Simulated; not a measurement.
CmSb (CrB-type structure)

Computed with an electronic-structure code (plane waves, PAW, 420 eV cutoff): PBE+U (U_eff = 4 eV on Cm 5f), scalar-relativistic, collinear spin, Γ-centred 8×8×6 mesh, 0.05 eV Gaussian smearing; PAW files: the program's generated set soft_2.

```cif
data_structure
_symmetry_space_group_name_H-M 'Cmcm'
_symmetry_Int_Tables_number 63
_cell_length_a 4.1956
_cell_length_b 11.9436
_cell_length_c 4.8202
_cell_angle_alpha 90.000
_cell_angle_beta 90.000
_cell_angle_gamma 90.000
_cell_volume 241.54
loop_
_atom_site_label
_atom_site_type_symbol
_atom_site_symmetry_multiplicity
_atom_site_Wyckoff_symbol
_atom_site_fract_x
_atom_site_fract_y
_atom_site_fract_z
_atom_site_occupancy
Cm1 Cm 4 c 0.50000 0.62217 0.25000 1
Sb1 Sb 4 c 0.50000 0.88558 0.25000 1
```

This is a trial structure: such lanthanide and actinide compounds mostly take the rock-salt structure.

The cell is relaxed to zero pressure at this level.

The run used a cell of 4 atoms; the mesh refers to it.

```yaml
Volume: 30.19 Å³/atom
Bader_charges: Cm 1.28; Sb -1.28 e
f_electrons_orthogonalised_atomic_orbitals: Cm 7.07
```

(1) What does PBE+U give for the site spin moments?

(2) Fill in the band gap (PBE+U).

Answers:

(1) Cm 6.94; Sb -0.14 μB.

(2) zero (metallic).

Formal charges Cm³⁺, Sb³⁻ leave Cm³⁺ with an open 5f⁷ shell. The run still finds no gap: within 0.1 eV of the Fermi level the projected states are 46 % Sb 5p, 41 % Cm 6d.

Bader charges against formal ones: Cm +1.28 (+3), Sb −1.28 (−3). The cations give up 43 % of the formal charge; Bader charges stay under formal ones because the anions' density reaches into the cations' basins, the more so the higher the formal charge and the softer the anion.

Scalar-relativistic only: spin–orbit splittings of the heavy atoms' levels are missing. The run wasn't fully tested for a lower electronic state. Site moments are of spin, integrated over atomic spheres.

Timing: the run behind this (4 atoms in its input, 3 SCF iterations) took 2.8 min of wall time on 2 threads (processor not recorded). The program was a development build.
